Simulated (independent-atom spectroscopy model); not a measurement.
Calculated thin-foil intensities (RBEB ionisation, xraylib yields and rates) for an ideal detector. Only a fixed set of main lines is modelled (Kα, Kβ; from Sc Lℓ, Lη, Lα, Lβ1-4,6,15, Lγ1-3; from Gd Mα and Mβ, which are rough), and Siegbahn partners within 80 eV are merged at their weighted mean. Lines under 0.5 % are left out. Conditions: 100 keV beam, spectrum up to 20 keV.

Task: Which composition gives this spectrum?

| energy (keV) | relative intensity |
| --- | --- |
| 0.183 | 61.3 |
| 0.678 | 8.3 |
| 0.693 | 2.2 |
| 0.776 | 94.4 |
| 0.791 | 27.0 |
| 0.866 | 5.2 |
| 1.902 | 3.4 |
| 1.996 | 0.99 |
| 2.166 | 89.2 |
| 2.257 | 32.0 |
| 2.312 | 0.57 |
| 2.329 | 7.2 |
| 2.367 | 2.2 |
| 2.462 | 0.79 |
| 2.664 | 1.1 |
| 6.925 | 100.0 |
| 7.649 | 13.5 |
| 16.521 | 11.3 |
| 16.615 | 21.6 |
| 18.617 | 5.5 |
| 18.952 | 0.80 |

In this model the signal per atom, relative to the largest, is 0.295 for the peak at 0.183, 0.841 for the peak at 6.925, 1.00 for the peak at 2.166.

A. Nb₃Co₄B₇
B. Nb₂Co₂₁B₆
C. Nb₃Co₅B₂
D. NbCoB₂

Result: A. Assignments: 0.183 B Kα1,2, 0.678 Co Lℓ, 0.693 Co Lη, 0.776 Co Lα1,2, 0.791 Co Lβ1, 0.866 Co Lβ3,4, 1.902 Nb Lℓ, 1.996 Nb Lη, 2.166 Nb Lα1,2, 2.257 Nb Lβ1, 2.312 Nb Lβ6, 2.329 Nb Lβ3,4, 2.367 Nb Lβ2,15, 2.462 Nb Lγ1, 2.664 Nb Lγ2,3, 6.925 Co Kα1,2, 7.649 Co Kβ1,3, 16.521 Nb Kα2, 16.615 Nb Kα1, 18.617 Nb Kβ1,3, 18.952 Nb Kβ2. Intensity over signal per atom gives B 61.3/0.295 ≈ 210, Co 100.0/0.841 ≈ 120, Nb 89.2/1.00 ≈ 89, in the ratio 7 : 4 : 3.
